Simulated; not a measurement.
The cell whose phonons are given is a generated cell of Sr: the first start was made by placing the elements on the sites of a structure type, and the end was not matched to a known phase here, so it may be hypothetical. Known forms of Sr include space group No. 225.

Phonons of a relaxed structure of Sr by density-functional perturbation theory (low response-accuracy setting, no LO–TO term) at Γ and zone-boundary points with q components 0 or ½ of the primitive reciprocal vectors. These are PBEsol (plane waves to 420 eV, PAW, scalar-relativistic) values and carry that method's errors. Γ-centred k-mesh 8×8×12, Fermi–Dirac smearing 0.05 eV. The values are rounded to 5 cm⁻¹; in metals and narrow-gap cells they move by 10 % and more with mesh and smearing.

```yaml
crystal:
  lattice:
    - [6.72515, 0.00000, 0.00000]
    - [-3.36258, 5.82415, 0.00000]
    - [0.00000, 0.00000, 3.98960]
  atoms:
    - { symbol: Sr, position: [0.00000, 0.00000, 0.00000] }
    - { symbol: Sr, position: [0.33333, 0.66667, 0.50000] }
    - { symbol: Sr, position: [0.66667, 0.33333, 0.50000] }
```

Space group P6/mmm (No. 191).

**Question.** Is this structure dynamically stable at those wavevectors?

**Answer.** It is dynamically unstable: imaginary modes at Γ (55i cm⁻¹), M (½, 0, 0) (40i cm⁻¹).

**Question.** Give the phonon wavenumbers.

**Answer.** 
```
q             wavenumbers (cm⁻¹; i marks imaginary)
-----------  --------------------------------------
Γ                 55i, 0 (×3), 60, 80 (×2), 85 (×2)
M (½, 0, 0)   40i, 15i, 45 (×2), 55, 60, 70, 85, 95
A (0, 0, ½)     40 (×2), 65 (×2), 90, 105 (×3), 110
L (½, 0, ½)  35, 60, 65 (×2), 85, 90, 100, 105, 110
```

**Question.** The atoms are displaced along the most unstable mode at M (½, 0, 0) (largest move 0.15 Å) and cell and atoms are relaxed. What results?

**Answer.** The pattern moves Sr by 1.00 (largest amplitude of each element, relative to the largest of all) and lowers the symmetry to Pmmn (No. 59) in a cell of 6 atoms. On relaxation it does not go back: it reaches I4/mmm (No. 139) at a tolerance of 0.01 Å, Fm-3m (No. 225) at 0.1 Å, 0.06 eV/atom below the parent; volume -0.3 %.

This is in essence fcc Sr: c/a is close to √2, and the slight tetragonal strain is a numerical residue of the relaxation, not a separate phase. As relaxed, it is described in the tetragonal space group I4/mmm (No. 139), Pearson symbol tI2. Cell: a = 4.1912 Å, b = 4.1912 Å, c = 5.9112 Å, α = 90.00°, β = 90.00°, γ = 90.00°. Sr on 2a is surrounded by 12 Sr at 4.186–4.191 Å (cuboctahedral). (Neighbours: up to the widest gap in distance over summed covalent radii, below 1.35, at either atom.)
(The calculation used a cell of 1 atom; values per cell refer to that cell.)

No spin polarisation in the result.
